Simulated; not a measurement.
Input and command of a plane-wave DFT calculation:

```yaml
crystal:
  lattice:
    - [5.1286133191, -0.0292336407, -0.0386010992]
    - [-0.0292336407, 5.030465261, 0.0532867496]
    - [-0.0386010992, 0.0532867496, 5.0692565229]
  atoms:
    - { symbol: Tl, position: [-0.0054988943, -0.0010534422, -0.0151683226] }
    - { symbol: Tl, position: [0.5065540559, 0.4935137333, 0.5095406039] }
    - { symbol: Rh, position: [1.0174064495, 0.4997731346, 0.2598377344] }
    - { symbol: Rh, position: [-0.0051464145, 0.5065711949, 0.7331516727] }
    - { symbol: Rh, position: [0.2468429334, 0.015141364, 0.503998078] }
    - { symbol: Rh, position: [0.7507416965, 0.000667567, 0.5024472687] }
    - { symbol: Rh, position: [0.4999175838, 0.7361293854, -0.0045361144] }
    - { symbol: Rh, position: [0.4891825895, 0.2492570631, 0.0107290793] }
basis:
  ecutwfc: 420
kpoints:
  mp_grid: { grid: [6, 6, 6] }
hamiltonian:
  xc: pbe
scf:
  occupations: { method: gaussian, width: 0.1 }
output:
  forces: true
  stress: true
  eigenvalues: true
relax:
  adjacent_minimum: "off"
  f_tol: 0.015
  max_steps: 120
  cell: { stress_tol: 0.15 }
```

```bash
dft run input.yaml --threads 1 --pin off --max-ram 2560MiB --backend cpu --events-out ev --progress --plain --runs-dir out
```

Processor: Intel(R) Xeon(R) 6975P-C (Granite Rapids), 1 thread, on a host shared with other jobs.

Task: How long does it run, and how much memory does it take?

Result: About 11 min on 1 thread of Intel(R) Xeon(R) 6975P-C (Granite Rapids) (shared host), peak memory 0.99 GiB. It solves 77 bands at 112 k points (the mesh reduced by the symmetry that the task leaves, which can be less than the crystal's) with about 2637 plane waves (on the last cell), in 91 SCF iterations over 13 ionic steps.
